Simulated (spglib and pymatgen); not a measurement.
Space group P2₁/c (No. 14); a = 7.7189 Å, b = 7.6802 Å, c = 7.7510 Å, α = γ = 90.00°, β = 90.18°

| atom | site | symmetry | x | y | z |
|---|---|---|---|---|---|
| W | 4e | 1 | 0.4886 | 0.2469 | 0.2347 |
| W | 4e | 1 | 0.0110 | 0.7449 | 0.2348 |
| O | 4e | 1 | 0.0011 | 0.2326 | 0.0032 |
| O | 4e | 1 | 0.5011 | 0.2337 | 0.4966 |
| O | 4e | 1 | 0.0126 | 0.9989 | 0.2676 |
| O | 4e | 1 | 0.5131 | 0.4990 | 0.2663 |
| O | 4e | 1 | 0.2535 | 0.7370 | 0.2454 |
| O | 4e | 1 | 0.2464 | 0.2628 | 0.2456 |

Q: Which lines does a powder of this crystal give with neutron radiation (λ = 1.5401 Å)?

A: Simulated powder pattern, neutron, λ = 1.5401 Å (kinematic, ideal powder, no thermal factors, coherent scattering alone; the 30 strongest lines at most, above 1 %, up to 2θ = 90°):

```csv
2θ (°),d (Å),I/Imax (%),hkl
22.92,3.875,85,(002)
23.02,3.859,86,(200)
23.14,3.840,84,(020)
40.40,2.230,84,(-2 2 2)
40.49,2.225,78,(222)
46.83,1.938,95,(004)
47.04,1.930,98,(400)
47.29,1.920,94,(040)
52.86,1.730,38,(024)
52.88,1.730,33,(-4 0 2)+(204)
53.05,1.724,38,(420)
53.18,1.720,38,(042)
53.22,1.719,36,(240)
68.43,1.370,54,(-4 0 4)
68.68,1.365,46,(404)
68.75,1.364,96,(044)
68.91,1.361,100,(440)
73.31,1.290,21,(-4 2 4)
73.51,1.287,20,(-2 4 4)
73.55,1.286,27,(424)
73.63,1.285,41,(-4 4 2)+(244)
73.75,1.283,20,(442)
82.48,1.168,28,(-2 2 6)
82.66,1.166,23,(226)
82.79,1.165,29,(-6 2 2)
82.96,1.163,24,(622)
83.22,1.160,22,(-2 6 2)
83.28,1.159,20,(262)
87.36,1.115,76,(-4 4 4)
87.60,1.113,65,(444)
```

Coordinates from mp-619461 of the Materials Project (computed, not measured). By spglib and pymatgen, symprec 0.01 Å.
